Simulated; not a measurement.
With DFT-PBEsol with PAW potentials, Nb in the hexagonal phase (P6/mmm; Nb on 1a, Nb on 2d) relaxes to a = 4.833 Å, c = 2.646 Å.

Electronic character: metallic (no gap). Gap from PBEsol with spin–orbit coupling: none (metallic).

An equation-of-state fit gives a bulk modulus of 175 GPa. The relaxed-ion elastic constants in GPa are C11 = 265, C12 = 148, C13 = 95.7, C33 = 378, C44 = -2.4. The highest mode at Γ lies at 198 cm⁻¹.

The start of the workflow was typed in or built on a structure type; neither database checked (COD, Materials Project) lists it. It is not the phase usual at ambient conditions (space group No. 229). The cell was relaxed with PBEsol under the symmetry of its start. At this level the phase is dynamically unstable (imaginary phonons). The run is not spin-polarised. As this level gives no gap, shear constants depend on the k-mesh and smearing (Fermi–Dirac, 0.1 eV here). As this level gives no gap, phonon frequencies hold no LO–TO term and depend on the k-mesh and smearing (Fermi–Dirac, 0.1 eV here). Axis ratios of metals converge slowly with the k-mesh, so a and c are less sure than the volume. On the denser mesh and wider smearing of the elastic run this cell carries a stress of 0.4 GPa. Spin–orbit coupling is left out wherever it is not named.

Potentials: the earlier of the program's two PAW sets. The files were generated under PBE; for other functionals the program regenerates the frozen cores, and for LDA and PBEsol the local potential too.
